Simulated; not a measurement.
SrScO$_{2}$F in space group P4/mmm (No. 123; Sr on 1d, Sc on 1a, O on 2f, F on 1b), a = 4.093 Å, b = 4.093 Å, c = 4.026 Å, α = 90.00°, β = 90.00°, γ = 90.00°.

Relaxed with PBEsol.

**Question.** Decompose the optical modes at the zone centre into irreducible representations, and say which are infrared and Raman allowed.

**Answer.** Point group 4/mmm: Γ_opt = 3A2u + B2u + 4Eu. Infrared: A2u, Eu. Raman: none.

**Question.** Assign frequencies (DFPT, the unnamed program at the PBEsol level (PAW); without the LO–TO term).

**Answer.** B2u 118i, A2u 118i, Eu 41, Eu 136, Eu 242, A2u 270, Eu 522, A2u 592 cm⁻¹.

Subscripts of B labels follow the axes of the standard setting.

The start of the workflow was typed in or built on a structure type; neither database checked (COD, Materials Project) lists it. Whether it is the stable phase at ambient conditions was not checked. The cell was relaxed with PBEsol under the symmetry of its start. At this level the phase is dynamically unstable (imaginary phonons). No spin polarisation was allowed. The volume moved by -17 % from the start of the relaxation.

Potentials: the earlier of the program's two PAW sets. The files were generated under PBE; for other functionals the program regenerates the frozen cores, and for LDA and PBEsol the local potential too.
